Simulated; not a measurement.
The cell whose phonons are given is a generated cell of Cr: the first start was made by placing the elements on the sites of a structure type, and the end was not matched to a known phase here, so it may be hypothetical. Known forms of Cr include space group No. 229.

Phonons of a relaxed structure of Cr by density-functional perturbation theory (low response-accuracy setting, no LO–TO term) at the zone centre. The numbers are results of r2SCAN (plane waves to 500 eV, PAW, scalar-relativistic), not measurements. Γ-centred k-mesh 16×16×6, Fermi–Dirac smearing 0.05 eV. The values are rounded to 5 cm⁻¹; in metals and narrow-gap cells they move by 10 % and more with mesh and smearing.

```yaml
crystal:
  lattice:
    - [2.64492, 0.00000, 0.00000]
    - [-1.32246, 2.29057, 0.00000]
    - [0.00000, 0.00000, 7.90451]
  atoms:
    - { symbol: Cr, position: [0.33333, 0.66667, 0.12800] }
    - { symbol: Cr, position: [0.66667, 0.33333, 0.62800] }
    - { symbol: Cr, position: [0.66667, 0.33333, 0.87200] }
    - { symbol: Cr, position: [0.33333, 0.66667, 0.37200] }
```

Space group P6₃/mmc (No. 194).

| q | wavenumbers (cm⁻¹; i marks imaginary) |
|---|---|
| Γ | 160i (×2), 65i (×2), 0 (×3), 80 (×2), 235 (×2), 270 |

Question: What do these wavenumbers say about the structure?

Answer: It is dynamically unstable: imaginary modes at Γ (160i cm⁻¹).

No spin polarisation in the result. A magnetic state may lie lower.
